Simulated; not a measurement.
The elements of this relaxed trial crystal are hidden behind letters.

```
lattice vectors (Å)
   0.0000    2.7648    2.7648
   2.7648    0.0000    2.7648
   2.7648    2.7648    0.0000
fractional positions
X 0.0000 0.0000 0.0000
Z 0.5000 0.5000 0.5000
```

Theory: DFT PBE, scalar-relativistic, plane waves, PAW. Cutoff 420 eV, Γ-centred 18×18×18 mesh (2-atom cell), Gaussian smearing of 0.10 eV, no spin polarisation.

* Space group: Fm-3m (No. 225)
* Conventional cell: a = 5.530 Å
* Volume per atom: 21.13 Å³
* Density: 4.75 g/cm³
* Formation energy: −2.03 eV/atom
* Gap on the 18×18×18 mesh of the 2-atom cell: 0 eV (a metal)

Energies are uncorrected and count from the elements' standard states at the same level.

Question: X is a d-block element of period 5 and Z is a p-block element of period 3. Which elements are they?

Answer: X = Y, Z = S, so the formula is YS, here in the rock salt type. Density times volume gives a mean mass of 4.75 × 21.13/1.6605 = 60.4 u per atom, and this set has 60.5 u. Around Y lie 6 S at 2.76 Å; S has 6 Y at 2.76 Å. Other sets within the hints have nearly the same mass, so mass alone doesn't settle it; this one was computed.

An odd number of electrons in the primitive cell allows no gap without spin; a larger cell or a magnetic state could open one. A later test with randomly moved atoms came back to the same energy, though modes that don't fit the test's cell weren't probed.

Wall times with 2 atoms in the input, where recorded: PBE single point, 1.6 s; PBE cell relaxation (2 runs), 11 to 22 s each. They ran on one thread of Intel Xeon at 2.7 GHz. Launch command: `dft run input.yaml --threads 1 --pin off --max-ram 2560MiB --backend cpu --events-out ev --progress --plain --runs-dir out`. Each time covers all that its run computed. The hosts were shared, and the program was a development build.
